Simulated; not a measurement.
AlCo2 and its competing phases

Computed with an electronic-structure code, DFT PBE, scalar-relativistic, plane waves, PAW. All cells share a 420 eV cutoff and Γ-centred k meshes spaced at most about 0.3 Å⁻¹ (about 0.25 or finer for metals, 2π included). Spin is collinear in cells that carry moments; the others ran without spin or lost their moments.

Formation energies are uncorrected and refer to the elements' standard structures at the same level.

These are static total energies at zero pressure. Another magnetic order may lie lower.

The competitors are the elements and 6 reference phases of this chemical system (from databases or known types: Al3Co, Al5Co2, Al9Co2, AlCo, AlCo3, AlCo4), relaxed at the same level; some compounds that the Crystallography Open Database lists (Al13Co4) aren't among them, so the margin is a lower bound.

The candidate was reached from: random cell.

```
Al Co
1.0
     4.00976    0.00000    0.00000
    -2.00488    3.47255    0.00000
     0.00000    0.00000    2.57113
Al Co
1 2
Cartesian
  0.0000 0.0000 0.0000
  0.0000 2.3150 1.2856
  2.0049 1.1575 1.2856
```

Question: Into what would it decompose?

Answer: Its formation energy is -0.147 eV/atom. The lowest competing mixture at this composition is this:

```tsv
phase	space group	source	share of atoms	ΔE_f (eV/atom)
Co	-	element	0.3333	-0.0005
AlCo	Pm-3m (No. 221)	Materials Project	0.6667	-0.592
```

The lowest database cell of Co (-0.0005) lies slightly below the reference, hence the non-zero entry.

The mixture lies at -0.395 eV/atom, and the candidate lies at least 0.25 eV/atom above it. The candidate matches no cell in the subsets of the Crystallography Open Database and the Materials Project at hand. A phase this far over the hull is unlikely to be made. It carries parallel moments up to 1.2 μB.
